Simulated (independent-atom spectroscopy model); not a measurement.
X-ray reflectivity of Ga₂O₃ / MgO

Model calculation of the specular X-ray reflectivity by Parratt recursion with Névot-Croce roughness and Henke factors; no beam divergence or background; θ is the grazing angle of incidence, not 2θ. Photon energy 8047.8 eV; layers from the top.

| layer | density (g/cm³) | thickness (nm) | roughness of its top (nm) |
| --- | --- | --- | --- |
| Ga₂O₃ | 5.15 | 7.86 | 0.57 |
| MgO | 3.58 | substrate | 0.36 |

```tsv
θ (°)	log₁₀ R
0.1	-0.01
0.15	-0.01
0.2	-0.02
0.25	-0.03
0.3	-0.42
0.35	-0.78
0.4	-1.10
0.45	-1.43
0.5	-1.78
0.55	-2.15
0.6	-2.50
0.65	-2.74
0.7	-2.82
0.75	-2.83
0.8	-2.85
0.85	-2.91
0.9	-3.01
0.95	-3.16
1	-3.35
1.05	-3.59
1.1	-3.86
1.15	-4.09
1.2	-4.19
1.25	-4.16
1.3	-4.11
1.35	-4.09
1.4	-4.12
1.45	-4.20
1.5	-4.33
1.55	-4.52
1.6	-4.77
1.65	-5.08
1.7	-5.36
1.75	-5.43
1.8	-5.31
1.85	-5.20
1.9	-5.14
1.95	-5.15
2	-5.22
2.05	-5.35
```

The reflectivity stays below one half from 0.3° on. Away from its ends the grid shows 2 minima deeper than 0.02 in log₁₀ R, and log₁₀ R is -5.3 at 2.05°.
